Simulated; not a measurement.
hypothetical Hf (diamond)

```yaml
crystal:
  lattice:
    - [0.00000, 3.18808, 3.18808]
    - [3.18808, 0.00000, 3.18808]
    - [3.18808, 3.18808, 0.00000]
  atoms:
    - { symbol: Hf, position: [0.25000, 0.25000, 0.25000] }
    - { symbol: Hf, position: [0.00000, 0.00000, 0.00000] }
```

The slice is a {100} plane (indices of the conventional cell) through the point (0.250, 0.250, 0.250) (fractional), spanned by u = [100] and v = [0 1 -1] in vectors of this cell: u (4.51 Å) and v (4.51 Å, at 90° to u). It covers one period; positions are fractions (u, v).

These are PBEsol (plane waves to 420 eV, PAW, scalar-relativistic) values and carry that method's errors. k mesh 13×13×13. Inside the PAW spheres the values are not all-electron values, and peaks at nuclei hang on which shells count as valence. Hf is run without spin polarisation. Hf was placed on the diamond prototype; in this space group it isn't among the measured cells at hand, so it is a hypothetical phase, unless it forms under other conditions; the measured ambient cells at hand have space group No. 194. Hf was relaxed with its symmetry unable to fall. Spin-orbit coupling is left out, though Hf is heavy.

### Question
Sketch the electron localisation function (ELF) on this plane as a map.

### Answer
```
|xxxxxx@@**--....::----::::::----::....--**@@xxxx|
|xxxx@@%%++::....------::::::------....::++%%@@xx|
|@@@@%%**--..  ..------::::::------..  ..--**%%@@|
|##**++--..  ..::------::::::------::..  ..--++**|
|----::..  ....::----::::::::::----::....  ..::--|
|......  ....::----::::......::::----::....  ....|
|........::::----::::..........::::----::::......|
|::::----------::::......  ......::::----------::|
|------------::::....          ....::::----------|
|----------::::....              ....::::--------|
|::::::::::::......              ......::::::::::|
|::::::::::::....                  ....::::::::::|
|::::::::::::......              ......::::::::::|
|----------::::....              ....::::--------|
|------------::::....          ....::::----------|
|::::----------::::......  ......::::----------::|
|........::::----::::..........::::----::::......|
|......  ....::----::::......::::----::....  ....|
|----::..  ....::----::::::::::----::....  ..::--|
|##**++--..  ..::------::::::------::..  ..--++**|
|@@@@%%**--..  ..------::::::------..  ..--**%%@@|
|xxxx@@%%++::....------::::::------....::++%%@@xx|
|xxxxxx@@**--....::----::::::----::....--**@@xxxx|
|xxxxxx@@##--....::----::::::----::....--##@@xxxx|
```
Scale: ten equal steps from 0.11 (start of ' ') to 0.82 (end of '@'), in the order ' .:-=+*#%@'. Values: electron localisation function (ELF). The map has 24 points along u (two characters each, u = 0 at the left) and 24 along v (v = 0 in the bottom row). Points within 0.5 Å of a nucleus are blanked (x), as the pseudised field means little there.
